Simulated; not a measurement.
Input file for the program:

Input:
```yaml
crystal:
  lattice:
    - [3.7567739089, 0.0, 0.0]
    - [0.0, 3.7567739089, 0.0]
    - [0.0, 0.0, 3.7567739089]
  atoms:
    - { symbol: Y, position: [0.5, 0.5, 0.5] }
    - { symbol: In, position: [0.0, 0.0, 0.0] }
kpoints:
  mp_grid: { grid: [11, 11, 11] }
hamiltonian:
  xc: r2scan
  pseudopotentials: { paw: { folder: ./paw }, kind: paw }
scf:
  occupations: { method: gaussian, width: 0.1 }
relax:
  f_tol: 0.01
  max_steps: 60
  cell: { stress_tol: 0.008 }
output: { eigenvalues: true }
```

Output (shortened):

```
Pseudopotential: Y, paw, valence charge 11
Pseudopotential: In, paw, valence charge 13
Functional definition: r2SCAN
Crystal: 2 atoms, lattice volume = 53.021 Å³
Basis set: ecut = 500 eV, 1357 PW (Γ), exchange–correlation on 120×120×120 points (64 copies of the dense FFT grid, shifted against one another)
Bands: 16, of which v1, the nominal top of the filled ones, is band 12 counted from 1 (11 counted from 0)
Symmetry: 48 space group operations
Space group: Pm-3m (ITA 221), of the structure as read, at distance tolerance 3.8e-5 Å
k-points: 56 of 1331
iter 1 solved again at ethr=2.97e-3 eV; its pass at ethr=3.10e-3 eV (dr2=7.12e-1 eV) is discarded
SCF iter   1: F=—  HF=-9472.942079 eV  |F-HF|=—  |Δ(HF+E_count)|=         —  Δρ=2.91e-2  dr2=7.14e-1  dr2_τ=1.31e-2  ethr=2.97e-3  ⟨swp⟩=1.0  Hψ=5636  notcnv=0
preconditioner: auto → Kerker (q_TF=auto, 2.391 Å⁻¹)
SCF iter   2: F=—  HF=-9472.856345 eV  |F-HF|=—  |Δ(HF+E_count)|=   8.57e-2  Δρ=1.64e-2  dr2=1.76e-1  dr2_τ=3.26e-3  ethr=2.97e-3  ⟨swp⟩=2.0  Hψ=1559  notcnv=0
SCF iter   3: F=—  HF=-9472.856055 eV  |F-HF|=—  |Δ(HF+E_count)|=   2.89e-4  Δρ=5.53e-3  dr2=1.67e-2  dr2_τ=3.02e-4  ethr=7.35e-4  ⟨swp⟩=2.4  Hψ=1557  notcnv=0
SCF iter   4: F=—  HF=-9472.858059 eV  |F-HF|=—  |Δ(HF+E_count)|=   2.00e-3  Δρ=1.08e-3  dr2=6.20e-4  dr2_τ=7.11e-5  ethr=6.96e-5  ⟨swp⟩=2.4  Hψ=1502  notcnv=0
SCF iter   5: F=—  HF=-9472.858233 eV  |F-HF|=—  |Δ(HF+E_count)|=   1.74e-4  Δρ=1.73e-4  dr2=1.57e-5  dr2_τ=4.26e-6  ethr=2.58e-6  ⟨swp⟩=2.1  Hψ=1118  notcnv=0
SCF iter   6: F=—  HF=-9472.858245 eV  |F-HF|=—  |Δ(HF+E_count)|=   1.22e-5  Δρ=3.36e-5  dr2=4.07e-7  dr2_τ=1.21e-8  ethr=6.56e-8  ⟨swp⟩=2.0  Hψ=1080  notcnv=0
SCF iter   7: F=-9472.858245 eV  HF=-9472.858245 eV  |F-HF|=4.50e-9  |Δ(HF+E_count)|=   6.25e-7  Δρ=5.11e-6  dr2=1.19e-8  dr2_τ=1.03e-9  ethr=4.17e-10  ⟨swp⟩=6.7  Hψ=4311  notcnv=0
SCF 1 converged in 7 iterations: F = -9472.858245 eV  dr2 = 1.19e-8
relax step   1: F+E_penalty+E_count = -9472.85824549 eV  Δ(F+E_penalty+E_count) = +0.000e0 eV  max|allowed force component| = 0.0 eV/Å  Δτ_max = 0.0000 Å  P = -0.025 GPa  Ω = 53.021 Å³  (7 SCF iters, dr2 threshold 1.00e-7 eV, accepted)
Crystal: 2 atoms, lattice volume = 52.990 Å³
iter 1 solved again at ethr=2.71e-9 eV; its pass at ethr=3.10e-3 eV (dr2=6.50e-7 eV) is discarded
SCF iter   1: F=—  HF=-9472.858242 eV  |F-HF|=—  |Δ(HF+E_count)|=         —  Δρ=2.80e-5  dr2=9.31e-7  dr2_τ=3.77e-6  ethr=2.71e-9  ⟨swp⟩=2.0  Hψ=5599  notcnv=0
preconditioner: auto → Kerker (q_TF=auto, 2.391 Å⁻¹)
SCF iter   2: F=—  HF=-9472.858251 eV  |F-HF|=—  |Δ(HF+E_count)|=   9.03e-6  Δρ=2.00e-5  dr2=4.62e-7  dr2_τ=5.15e-9  ethr=2.71e-9  ⟨swp⟩=2.0  Hψ=1573  notcnv=0
SCF iter   3: F=—  HF=-9472.858250 eV  |F-HF|=—  |Δ(HF+E_count)|=   1.12e-7  Δρ=5.39e-6  dr2=1.06e-8  dr2_τ=1.17e-8  ethr=1.93e-9  ⟨swp⟩=2.2  Hψ=1150  notcnv=0
SCF iter   4: F=—  HF=-9472.858250 eV  |F-HF|=—  |Δ(HF+E_count)|=   6.91e-9  Δρ=2.45e-6  dr2=2.24e-9  dr2_τ=2.69e-10  ethr=6.41e-12  ⟨swp⟩=4.8  Hψ=3190  notcnv=0
SCF iter   5: F=-9472.858250 eV  HF=-9472.858250 eV  |F-HF|=9.09e-12  |Δ(HF+E_count)|=  4.93e-10  Δρ=3.13e-7  dr2=8.06e-11  dr2_τ=4.10e-12  ethr=6.41e-12  ⟨swp⟩=4.0  Hψ=2875  notcnv=0
SCF 2 converged in 5 iterations: F = -9472.858250 eV  dr2 = 8.06e-11
relax step   2: F+E_penalty+E_count = -9472.85825050 eV  Δ(F+E_penalty+E_count) = -5.007e-6 eV  max|allowed force component| = 0.0 eV/Å  Δτ_max = 0.0000 Å  P = +0.010 GPa  Ω = 52.990 Å³  energy of the carried Pulay correction = +3.602e-6 eV  (5 SCF iters, dr2 …
Crystal: 2 atoms, lattice volume = 52.999 Å³
iter 1 solved again at ethr=1.75e-10 eV; its pass at ethr=3.10e-3 eV (dr2=4.21e-8 eV) is discarded
SCF iter   1: F=—  HF=-9472.858249 eV  |F-HF|=—  |Δ(HF+E_count)|=         —  Δρ=7.16e-6  dr2=6.35e-8  dr2_τ=3.27e-7  ethr=1.75e-10  ⟨swp⟩=2.0  Hψ=5602  notcnv=0
preconditioner: auto → Kerker (q_TF=auto, 2.391 Å⁻¹)
SCF iter   2: F=—  HF=-9472.858250 eV  |F-HF|=—  |Δ(HF+E_count)|=   7.62e-7  Δρ=5.19e-6  dr2=3.27e-8  dr2_τ=3.04e-10  ethr=1.75e-10  ⟨swp⟩=2.0  Hψ=1573  notcnv=0
SCF iter   3: F=—  HF=-9472.858250 eV  |F-HF|=—  |Δ(HF+E_count)|=   9.06e-9  Δρ=1.43e-6  dr2=7.75e-10  dr2_τ=9.29e-10  ethr=1.36e-10  ⟨swp⟩=2.1  Hψ=1126  notcnv=0
SCF iter   4: F=-9472.858250 eV  HF=-9472.858250 eV  |F-HF|=3.27e-11  |Δ(HF+E_count)|=  4.58e-10  Δρ=6.72e-7  dr2=1.71e-10  dr2_τ=2.11e-11  ethr=1.10e-12  ⟨swp⟩=4.2  Hψ=2916  notcnv=0
SCF 3 converged in 4 iterations: F = -9472.858250 eV  dr2 = 1.71e-10
relax step   3: F+E_penalty+E_count = -9472.85824973 eV  Δ(F+E_penalty+E_count) = +7.664e-7 eV  max|allowed force component| = 0.0 eV/Å  Δτ_max = 0.0000 Å  P =  0.000 GPa  Ω = 52.999 Å³  energy of the carried Pulay correction = +2.549e-6 eV  (4 SCF iters, dr2 …
Crystal: 2 atoms, lattice volume = 52.999 Å³
iter 1 solved again at ethr=6.17e-9 eV; its pass at ethr=3.10e-3 eV (dr2=1.48e-6 eV) is discarded
SCF iter   1: F=—  HF=-9472.858249 eV  |F-HF|=—  |Δ(HF+E_count)|=         —  Δρ=7.24e-7  dr2=1.99e-10  dr2_τ=5.77e-11  ethr=6.17e-9  ⟨swp⟩=3.7  Hψ=7388  notcnv=0
preconditioner: auto → Kerker (q_TF=auto, 2.391 Å⁻¹)
SCF iter   2: F=—  HF=-9472.858249 eV  |F-HF|=—  |Δ(HF+E_count)|=   3.81e-9  Δρ=3.82e-7  dr2=4.83e-11  dr2_τ=1.05e-11  ethr=8.28e-13 (applied; sched 1.00e-12)  ⟨swp⟩=3.0  Hψ=1730  notcnv=0
SCF iter   3: F=—  HF=-9472.858249 eV  |F-HF|=—  |Δ(HF+E_count)|=  1.46e-11  Δρ=1.00e-7  dr2=3.59e-12  dr2_τ=9.47e-13  ethr=2.01e-13 (applied; sched 1.00e-12)  ⟨swp⟩=2.0  Hψ=1564  notcnv=0
SCF iter   4: F=-9472.858249 eV  HF=-9472.858249 eV  |F-HF|=5.46e-12  |Δ(HF+E_count)|=    0.00e0  Δρ=2.84e-8  dr2=3.76e-13  dr2_τ=3.19e-14  ethr=1.00e-12  ⟨swp⟩=5.4  Hψ=3507  notcnv=0
SCF 4 converged in 4 iterations: F = -9472.858249 eV  dr2 = 3.76e-13
relax step   4: F+E_penalty+E_count = -9472.85824861 eV  Δ(F+E_penalty+E_count) = +1.116e-6 eV  max|allowed force component| = 0.0 eV/Å  Δτ_max = 0.0000 Å  P =  0.000 GPa  Ω = 52.999 Å³  stress off target by 4.61e-5 GPa  SCF on the basis re-selected at this …
basis re-selected at this cell: Δ(F+E_penalty+E_count) = +1.116e-6 eV, ΔP =  0.000 GPa vs the last step
the relaxation is at rest under the 48 symmetry operations that the run kept from its start: a minimum is not shown …
SCF converged after 4 iterations
Stability not checked: this state was not tested for a lower state beside it, because too few of the mixer's solves of this state at the end of the SCF gave a …
Free energy (F): -9472.858249 eV
Harris-Foulkes:  -9472.858249 eV  (|F-HF|=5.46e-12)
Internal energy: -9472.853588 eV  (E = F + TS)
E sigma→0 (E₀):  -9472.855918 eV
Entropy (-TS):   -0.004660 eV (-2.330 meV/atom)
Fermi energy:    11.398141 eV
--- Per-component energies (eV) ---
  E_band       = -128.598352
  E_kinetic    = 534.477627
  E_local      = -1553.776718  (includes V_loc(G=0)·N_el)
  E_nonlocal   = 352.445363
  E_hartree    = 582.145157
  E_xc         = -306.476505
  E_vxc        = -326.539375  (∫ρ·V_xc dr)
  E_paw        = -7065.730718  (= ΣΔE_a)
  E_vpaw       = -318.971603  (= ΣTr[D̂ρ^β])
  E_aug_tail   = -0.000085  (compensation charges beyond the density's cutoff)
  E_vtau       = 19.476128  (kinetic-family band-sum trace: ∫τ·v_τ [+ j·A + Jᵃ·Aᵃ] dr)
  E_ewald      = -2016.749307
  E_core_change = 0.811597  (= ΣΔE_core)
  E_smearing   = -0.004660  (= −TS)
  E_closure    =  0.000000  (closes the sum)
  Σ components = -9472.858249   (vs F -9472.858249, Δ=0.00e0)
  [band-id]    e_kinetic+e_local+e_nonlocal+2·e_hartree+e_vxc+e_vpaw+e_augmentation_tail+e_vtau = -128.598347   (vs E_band -128.598352, Δ=5.23e-6)
--- Forces (eV/Å), atoms counted from 1 ---
  atom   1  Y      0.00000000     0.00000000     0.00000000
  atom   2  In     0.00000000     0.00000000     0.00000000
  max |Σ_I F_I| component: 0.0 eV/Å
--- Stress (GPa, compression-positive) ---
       -0.000046       0.000000       0.000000
        0.000000      -0.000046       0.000000
        0.000000       0.000000      -0.000046
  P = ⅓ Tr σ =  0.0000 GPa ( 0.000 kbar)
--- Band table (eV; the first three rows and the last of 56) ---
  k-point 0: bands = ["-33.2505", "-12.5060", "-12.5060", "-12.5060", "-3.6466", "-3.6466", "-3.5463", "-3.5463", "-3.5463", "2.8326", "11.0588", "11.0588", "14.4384", "14.4384", "14.4384", "15.1056"]
  k-point 1: bands = ["-33.2494", "-12.5246", "-12.5048", "-12.5048", "-3.6453", "-3.6350", "-3.5484", "-3.5484", "-3.5457", "2.9436", "10.9126", "11.0932", "13.9075", "13.9075", "14.1678", "15.1101"]
  k-point 2: bands = ["-33.2465", "-12.5739", "-12.5014", "-12.5014", "-3.6419", "-3.6038", "-3.5537", "-3.5537", "-3.5440", "3.2703", "10.3144", "11.1897", "13.2450", "13.2450", "14.0001", "15.1220"]
  k-point 55: bands = ["-33.2118", "-12.6705", "-12.6705", "-12.6705", "-3.6100", "-3.6062", "-3.6062", "-3.4200", "-3.4200", "7.8751", "8.7340", "8.7340", "9.7167", "14.8454", "14.9001", "14.9001"]
--- Relaxed structure (3 steps of the walk, 3 accepted, 1 SCFs on fresh bases) ---
  F+E_penalty+E_count = -9472.85824861 eV   max|allowed force component| = 0.0 eV/Å   (the final SCF, on the basis selected at the relaxed cell)
  cell:  # Å, volume = 52.9990 Å³
    - [3.7562612034414258, 0.0, 0.0]
    - [0.0, 3.7562612034414258, 0.0]
    - [0.0, 0.0, 3.7562612034414258]
  atoms:
    - { symbol: Y, position: [0.5, 0.5, 0.5] }
    - { symbol: In, position: [0.0, 0.0, 0.0] }
```

Cost: around 21 core-seconds (rough) on shared cores.

The first step of the workflow began from a Materials Project structure, measured or hypothetical; the Crystallography Open Database files this formula in space group No. 221, but the cells were not matched. Its standing as an ambient phase is unchecked. The cell was relaxed with r²SCAN under the symmetry of its start; its stability against distortions is not shown here. No spin polarisation was allowed. Spin–orbit coupling is left out wherever it is not named.

Potentials: the earlier of the program's two PAW sets. The files were generated under PBE; for other functionals the program regenerates the frozen cores, and for LDA and PBEsol the local potential too.

The program is a plane-wave DFT code.
